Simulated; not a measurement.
Ga₂Cu and its competing phases

These are results of an electronic-structure code, DFT PBE, scalar-relativistic, plane waves, PAW, not measurements. All cells share a 420 eV cutoff and Γ-centred k meshes spaced at most about 0.3 Å⁻¹ (about 0.25 or finer for metals, 2π included). No spin polarisation.

Formation energies are uncorrected and refer to the elements' standard structures at the same level.

Temperature and zero-point effects are left out.

The competitors are the elements and 6 reference phases of this chemical system (from databases or known types: Ga2Cu, Ga3Cu, Ga4Cu9, GaCu2, GaCu3, GaCu4), relaxed at the same level; other known phases may be missing.

The candidate was reached from: a relaxed cell, shaken at random and relaxed again.

```yaml
crystal:
  lattice:
    - [2.61252, -2.70071, 0.00000]
    - [2.61252, 2.70071, 0.00000]
    - [0.00000, 0.00000, 6.81983]
  atoms:
    - { symbol: Ga, position: [0.25000, 0.25000, 0.50000] }
    - { symbol: Ga, position: [0.75000, 0.25000, 0.12469] }
    - { symbol: Ga, position: [0.75000, 0.75000, 0.50000] }
    - { symbol: Ga, position: [0.25000, 0.75000, 0.87531] }
    - { symbol: Cu, position: [0.25000, 0.75000, 0.24247] }
    - { symbol: Cu, position: [0.75000, 0.25000, 0.75753] }
```

Task: Is it stable, and against what?

Result: Not the lowest form: another structure of the same formula lies lower. Its formation energy is 0.007 eV/atom. The lowest competing phase at this composition is this:

| phase | space group | source | share of atoms | ΔE_f (eV/atom) |
| --- | --- | --- | --- | --- |
| Ga2Cu | P4/mmm (No. 123) | COD | 1.0000 | -0.080 |

The candidate lies 87 meV/atom above this phase. The candidate matches no cell in the subsets of the Crystallography Open Database and the Materials Project at hand. It is metastable at best. Whether it is a true minimum wasn't tested by phonons.
